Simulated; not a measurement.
# ThCd2 in the AlB2-type structure

Computed with an electronic-structure code (plane waves, PAW, 420 eV cutoff): PBEsol, scalar-relativistic, no spin polarisation, Γ-centred 8×8×10 mesh, 0.05 eV Gaussian smearing; PAW files: the program's generated set soft_2.

```yaml
crystal:
  lattice:
    - [5.00901, 0.00000, 0.00000]
    - [-2.50450, 4.33793, 0.00000]
    - [0.00000, 0.00000, 3.35709]
  atoms:
    - { symbol: Th, position: [0.00000, 0.00000, 0.00000] }
    - { symbol: Cd, position: [0.33333, 0.66667, 0.50000] }
    - { symbol: Cd, position: [0.66667, 0.33333, 0.50000] }
```

The start was a prototype's sites filled with these elements, not a measured cell.

Cell and atoms are those of this level's equilibrium.

The cell has space group P6/mmm (read at 0.01 Å). In it the stress is 0.01, 0.01, 0.03, 0.00, 0.00, 0.00 GPa and the largest force component 0.000 eV/Å. Each change below starts from this cell, without further relaxation. Stress is in GPa, positive in compression, in the order xx, yy, zz, yz, xz, xy; energies are counted from the cell above and are free energies with the smearing's entropy, which match forces and stress in a metal.

Task: What happens when atom 2 (Cd) is moved by 0.12 Å along z?

Result: The energy changes by 14.3 meV per cell, and the force on it along the shift is -0.237 eV/Å (−F/u = 1.97 eV/Å²). Stress: 0.11, 0.11, 0.01, 0.00, 0.00, 0.00.
```
atom  Fx (eV/Å)     Fy      Fz
 Th1      0.000  0.000   0.241
 Cd2      0.000  0.000  -0.237
 Cd3      0.000  0.000  -0.004
```
In a harmonic crystal the energy would rise by −½F·u = ½ × 1.97 × 0.12² eV = 14.2 meV, which matches.

Task: What stress follows from an engineering strain of 2 % in xy, atoms carried along?

Result: 0.09, 0.05, 0.04, 0.00, 0.00, -0.99 GPa; the energy changes by 4.5 meV per cell.
| atom | Fx (eV/Å) | Fy | Fz |
| --- | --- | --- | --- |
| Th1 | 0.000 | 0.000 | 0.000 |
| Cd2 | 0.016 | 0.001 | 0.000 |
| Cd3 | -0.016 | -0.001 | 0.000 |
The change of the stress over the strain gives a clamped-atom stiffness of about 49 GPa for this component.
In a harmonic crystal the energy would rise by V(½Cε² − σ₀ε), with σ₀ the stress of the unstrained cell, = 4.5 meV, which matches.

No spin–orbit coupling, a notable omission for heavy elements.

Time and hardware: 3 timed runs behind this (PBEsol single point; inputs of 3 atoms) needed 3.7 to 12 s of wall time each, on 4 threads (processor not recorded). The program was a development build.
